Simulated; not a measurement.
A starting guess for SiB2W2:

```
CELL_PARAMETERS angstrom
      1.51870    -5.74170     0.00000
      1.51870     5.74170     0.00000
      0.00000     0.00000     3.00830
ATOMIC_POSITIONS crystal
  Si 0.00000 0.00000 0.00000
  W  0.35307 0.64693 0.50000
  W  0.64693 0.35307 0.50000
  B  0.20579 0.79421 0.00000
  B  0.79421 0.20579 0.00000
```

Q: What pressure and largest force component does r²SCAN in a plane-wave PAW code find here?

A: 14.9 GPa and 3.69 eV/Å.

Q: Cell and atoms are relaxed under the start's symmetry. What changes?

A: The volume grows by 1.7 % and the energy changes by -113 meV/atom; space group Cmmm. Structure at the end of this first relaxation, on a coarse k-mesh:
```
CELL_PARAMETERS angstrom
      1.52668    -5.57701     0.00000
      1.52668     5.57701     0.00000
      0.00000     0.00000     3.13387
ATOMIC_POSITIONS crystal
  Si 0.00000 0.00000 0.00000
  W  0.36327 0.63673 0.50000
  W  0.63673 0.36327 0.50000
  B  0.20551 0.79449 0.00000
  B  0.79449 0.20551 0.00000
```

The start of the workflow was typed in or built on a structure type; neither database checked (COD, Materials Project) lists it. Its standing as an ambient phase is unchecked. The r²SCAN relaxation kept the symmetry of its start; its stability against distortions is not shown here. The run is not spin-polarised. Scalar-relativistic: spin–orbit coupling is off unless named, which matters more the heavier the elements.

Potentials: the earlier of the program's two PAW sets. The files were generated under PBE; for other functionals the program regenerates the frozen cores, and for LDA and PBEsol the local potential too.
